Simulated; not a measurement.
A starting guess for TaTe:

```xyz
4
Lattice="1.7658 -5.3693 0.0000 1.7658 5.3693 0.0000 0.0000 0.0000 4.4319" Properties=species:S:1:pos:R:3 pbc="T T T"
Te     1.7658    -1.4927     1.1080
Ta     1.7658    -4.4888     1.1080
Te     1.7658     1.4927     3.3239
Ta     1.7658     4.4888     3.3239
```

Question: What pressure and largest force component does PBE in a plane-wave PAW code find here?

Answer: 5.0 GPa and 0.26 eV/Å.

Question: Cell and atoms are relaxed under the start's symmetry. What changes?

Answer: The volume grows by 4.3 % and the energy changes by -78 meV/atom; space group Cmcm. Structure at the end of this first relaxation, on a coarse k-mesh:
```xyz
4
Lattice="1.8089 -5.0775 0.0000 1.8089 5.0775 0.0000 0.0000 0.0000 4.7729" Properties=species:S:1:pos:R:3 pbc="T T T"
Te     1.8089    -1.3903     1.1932
Ta     1.8089    -4.2929     1.1932
Te     1.8089     1.3903     3.5797
Ta     1.8089     4.2929     3.5797
```

The start of the workflow was typed in or built on a structure type; neither database checked (COD, Materials Project) lists it. Whether it is the stable phase at ambient conditions was not checked. The cell was relaxed with PBE under the symmetry of its start; whether a distortion lowers the energy is not shown. No spin polarisation was allowed. Spin–orbit coupling is left out wherever it is not named.

Potentials: the later of the program's two PAW sets.
